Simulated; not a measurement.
LiNbO2:
```
CELL_PARAMETERS angstrom
      2.89208     0.00000     0.00000
     -1.44604     2.50461     0.00000
      0.00000     0.00000    10.39264
ATOMIC_POSITIONS crystal
  Li 0.00000 0.00000 0.00000
  Li 0.00000 0.00000 0.50000
  Nb 0.33333 0.66667 0.75000
  Nb 0.66667 0.33333 0.25000
  O  0.33333 0.66667 0.12338
  O  0.66667 0.33333 0.87662
  O  0.66667 0.33333 0.62338
  O  0.33333 0.66667 0.37662
```

x, y and z are the axes in which the lattice vectors are written.

Question: Give the high-frequency dielectric tensor and the Born effective charge tensors of the independent atoms from DFPT, PBEsol (plane waves, PAW).

Answer: 
ε∞:
```
10.9  0.00  0.00
0.00  10.9  0.00
0.00  0.00  3.86
```
Z* of atom 1 (Li), rows: field, columns: displacement, in e:
```
1.12  0.00  0.00
0.00  1.12  0.00
0.00  0.00  1.74
```
Z* of atom 3 (Nb), rows: field, columns: displacement, in e:
```
2.53  0.00  0.00
0.00  2.53  0.00
0.00  0.00  1.39
```
Z* of atom 5 (O), rows: field, columns: displacement, in e:
```
-1.82   0.00   0.00
 0.00  -1.82   0.00
 0.00   0.00  -1.56
```

Space group P6_3/mmc. The first step of the workflow began from a Materials Project structure, measured or hypothetical; the Crystallography Open Database files this formula in space group No. 194, but the cells were not matched. Its standing as an ambient phase is unchecked. The PBEsol relaxation kept the symmetry of its start; whether a distortion lowers the energy is not shown. The run is not spin-polarised. Spin–orbit coupling is left out wherever it is not named.

Potentials: the later of the program's two PAW sets.
